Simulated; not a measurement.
**Question.** Each is relaxed and computed with DFT-PBEsol with PAW potentials. Which alone has a direct gap?
(A) BeS, zinc blende
(B) TiPbO3, P4mm (Ti on 1b, Pb on 1a, O on 2c, O on 1b)
(C) HfSO, P2_13 (Hf on 4a, S on 4a, O on 4a)
(D) PbS, rock salt

**Answer.** D, PbS, rock salt. PbS: gap 0.20 eV (direct); BeS: gap 2.91 eV (indirect); TiPbO3: gap 1.71 eV (indirect); HfSO: gap 2.75 eV (indirect). Standing as an ambient phase not checked: HfSO, P2_13 (Hf on 4a, S on 4a, O on 4a). All cells were relaxed under the symmetry of their starts (and spin orders); stability against distortions was not tested throughout. Named crystals with no word on spin ran without spin polarisation. Scalar-relativistic: spin–orbit coupling is off unless named, which matters more the heavier the elements.

Potentials: the earlier of the program's two PAW sets. The files were generated under PBE; for other functionals the program regenerates the frozen cores, and for LDA and PBEsol the local potential too.
